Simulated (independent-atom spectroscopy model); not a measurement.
## X-ray reflectivity of Au / V / La / Si

Simulated: specular X-ray reflectivity by Parratt recursion with Névot-Croce roughness and Henke factors; no beam divergence or background; θ is the grazing angle of incidence, not 2θ. Photon energy 8047.8 eV; layers from the top.

```
layer  density (g/cm³)  thickness (nm)  roughness of its top (nm)
   Au            16.67            2.39                       0.25
    V             6.03            43.8                       0.16
   La             5.23            52.2                       0.77
   Si             2.33       substrate                       0.92
```

(θ (°), log₁₀ R): (0.060, -0.01), (0.070, -0.01), (0.080, -0.02), (0.090, -0.02), (0.100, -0.02), (0.110, -0.02), (0.120, -0.03), (0.130, -0.03), (0.140, -0.03), (0.150, -0.03), (0.160, -0.04), (0.170, -0.04), (0.180, -0.04), (0.190, -0.05), (0.200, -0.05), (0.210, -0.05), (0.220, -0.06), (0.230, -0.06), (0.240, -0.06), (0.250, -0.07), (0.260, -0.08), (0.270, -0.08), (0.280, -0.09), (0.290, -0.10), (0.300, -0.11), (0.310, -0.12), (0.320, -0.14), (0.330, -0.18), (0.340, -0.23), (0.350, -0.29), (0.360, -0.34), (0.370, -0.40), (0.380, -0.46), (0.390, -0.51), (0.400, -0.53), (0.410, -0.56), (0.420, -0.60), (0.430, -0.66), (0.440, -0.71), (0.450, -0.72), (0.460, -0.72), (0.470, -0.74), (0.480, -0.78), (0.490, -0.82), (0.500, -0.87), (0.510, -0.91), (0.520, -0.91), (0.530, -0.90), (0.540, -0.92), (0.550, -0.96)

The reflectivity stays below one half from 0.36° on. Away from its ends the grid shows no minima deeper than 0.02 in log₁₀ R, and log₁₀ R is -1.0 at 0.55°.
